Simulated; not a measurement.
## ¹¹³In NMR of the central transition in InSe

Cell: an entry of the Crystallography Open Database (COD) whose atoms were relaxed with PBE, the cell held.

Space group P6_3/mmc (No. 194); a = 4.0500, c = 16.9300 Å, γ = 120.00°.

| site | Wyckoff | site symmetry | x | y | z |
| --- | --- | --- | --- | --- | --- |
| In | 4f | 3m. | 0.3333 | 0.6667 | 0.1673 |
| Se | 4f | 3m. | 0.3333 | 0.6667 | 0.5918 |

One atom of each set is listed.

All values are calculated (DFT, LDA, plane waves and PAW, scalar-relativistic, 420 eV cutoff, Γ-centred 13×13×3 k-points, Fermi–Dirac smearing 0.05 eV), not measured.

¹¹³In has I = 9/2 and Q = 761.0 mb (Pyykkö 2018); at 14.1 T its Larmor frequency is ν₀ = 132.0 MHz (from the bare nuclear moment; shielding lowers the observed one by a per cent or two). Only the quadrupole interaction is simulated: positions count from each site's isotropic chemical shift, and shift anisotropy, dipolar and J coupling are left out.

(1) What does the ¹¹³In spectrum (static powder) show for each site?

Answers

(1) 

| site | first shell | C_Q (MHz) | η | P_Q (MHz) | δ_QIS (ppm) | breadth (kHz) |
| --- | --- | --- | --- | --- | --- | --- |
| In | 3 Se at 2.66 Å; also 1 In at 2.80 Å | -191 | 0.00 | 191 | -2900 | 1994 |

δ_QIS = −(ν_Q²/30ν₀²)[I(I+1) − 3/4](1 + η²/3) × 10⁶ ppm with ν_Q = 3|C_Q|/[2I(2I−1)]; it falls as 1/B₀² in ppm, and the breadth as 1/B₀ in kHz.

An axis of threefold or higher order runs through In, so V_zz lies along it and η is zero.

The largest force is 0.3 eV/Å, so the atoms aren't at the calculated equilibrium and relaxing them would move these values. Without spin–orbit coupling (the program notes it for In) the gradients can shift by some per cent, and by up to a factor of two, as the program warns. With a gap of 0.13 eV under a smearing of 0.05 eV the band edges are partly filled, so small gradients can hang on the smearing and the k-mesh.

The run took 27 s of wall time (27 s of CPU time) and 0.83 GiB at its peak, on 1 thread of Intel Xeon 6975P-C (Granite Rapids) (x86_64; 16 cores open to the job, memory cap 3.0 GiB, no GPU), a shared host with a load of 0.4 a core.
